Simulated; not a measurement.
LiF (rock salt, Fm-3m) at seven volumes, the unnamed program at the PBEsol level (PAW), scaled uniformly. One row is withheld.

| V (Å³/atom) | P (GPa) | gap on the k-mesh (eV) |
|---|---|---|
| 7.325 | 8.25 | 9.94 |
| 7.566 | 5.05 | 9.62 |
| 7.807 | ? | ? |
| 8.049 | -0.02 | 9.05 |
| 8.290 | -2.02 | 8.79 |
| 8.532 | -3.74 | 8.55 |
| 8.773 | -5.21 | 8.32 |

### Question
Fit the shown pressures and predict the withheld one.

### Answer
P = (3/2)B₀(x^(7/2) − x^(5/2))[1 + (3/4)(B′ − 4)(x − 1)] with x = (V₀/V)^(2/3). Least squares on the six rows gives V₀ = 8.047 Å³/atom, B₀ = 72.1 GPa, B′ = 4.17. At V = 7.807, x = 1.0204 and P = 2.33 GPa. The run itself gave 2.31 GPa.

### Question
Do the same for the gap.

### Answer
A parabola in y = ln(V/V₀) gives E_g = 9.05 + (-8.9)y + (5)y² eV; at y = -0.0303 that is 9.33 eV. The run gave 9.32 eV.

The cell was relaxed with PBEsol under the symmetry of its start.

Potentials: the later of the program's two PAW sets.
